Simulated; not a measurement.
**Field gradients at the nuclei in La₂In₈Ir**

The cell is a measured structure from the Crystallography Open Database (COD), its atoms then relaxed with PBE in this cell.

Space group P4/mmm (No. 123); a = 4.7060, c = 12.3120 Å.

| site | Wyckoff | site symmetry | x | y | z |
| --- | --- | --- | --- | --- | --- |
| La | 2g | 4mm | 0.0000 | 0.0000 | 0.8056 |
| In3 | 2f | mmm. | 0.5000 | 0.0000 | 0.0000 |
| In5 | 4i | 2mm. | 0.0000 | 0.5000 | 0.6199 |
| In9 | 2h | 4mm | 0.5000 | 0.5000 | 0.8080 |
| Ir | 1b | 4/mmm | 0.0000 | 0.0000 | 0.5000 |

One atom of each set is listed.

Method: Kohn–Sham DFT, r2SCAN, plane waves and PAW, scalar-relativistic, 500 eV cutoff, Γ-centred 7×7×3 k-points, Fermi–Dirac smearing 0.05 eV.

Conventions: |V_zz| ≥ |V_yy| ≥ |V_xx|, η = (V_xx − V_yy)/V_zz, C_Q = eQV_zz/h.

¹³⁹La: I = 7/2, Q = 206.0 mb; 115In: I = 9/2, Q = 772.0 mb; Ir-191: I = 3/2, Q = 816.0 mb. Q values from Pyykkö, Mol. Phys. 116, 1328 (2018).

Problem. Which values are expected at the nuclei?

Solution. 

```json
{"site": "La", "atoms": "2", "first shell": "12 In at 3.28–3.36 Å, 1 Ir at 3.76 Å", "V_zz (10²¹ V/m²)": "-0.34", "η": "0.00", "C_Q (MHz)": "-1.70"}
{"site": "In3", "atoms": "2", "first shell": "8 In at 3.33–3.34 Å, 4 La at 3.36 Å", "V_zz (10²¹ V/m²)": "11.77", "η": "0.12", "C_Q (MHz)": "220"}
{"site": "In5", "atoms": "4", "first shell": "2 Ir at 2.78 Å, 7 In at 2.95–3.33 Å, 2 La at 3.28 Å", "V_zz (10²¹ V/m²)": "23.0", "η": "0.35", "C_Q (MHz)": "430"}
{"site": "In9", "atoms": "2", "first shell": "8 In at 3.30–3.34 Å, 4 La at 3.33 Å", "V_zz (10²¹ V/m²)": "8.81", "η": "0.00", "C_Q (MHz)": "165"}
{"site": "Ir", "atoms": "1", "first shell": "8 In at 2.78 Å", "V_zz (10²¹ V/m²)": "-1.21", "η": "0.00", "C_Q (MHz)": "-23.9"}
```

An axis of threefold or higher order runs through La, In9 and Ir, so V_zz lies along it and η is zero.

The run finds no gap above 0.1 eV (a metal, or nearly one), so the gradients can move by 10 % or more with the k-mesh. Spin–orbit coupling is left out, which by the program's warning shifts gradients at and beside heavy atoms such as Ir by some per cent, and by up to a factor of two.

Hardware: 1 thread of Arm Neoverse V1 (aarch64; 8 cores open to the job, memory cap 3.0 GiB, no GPU), a shared host with a load of 0.5 a core. Wall time 99 s, CPU time 99 s, peak memory 1.3 GiB.
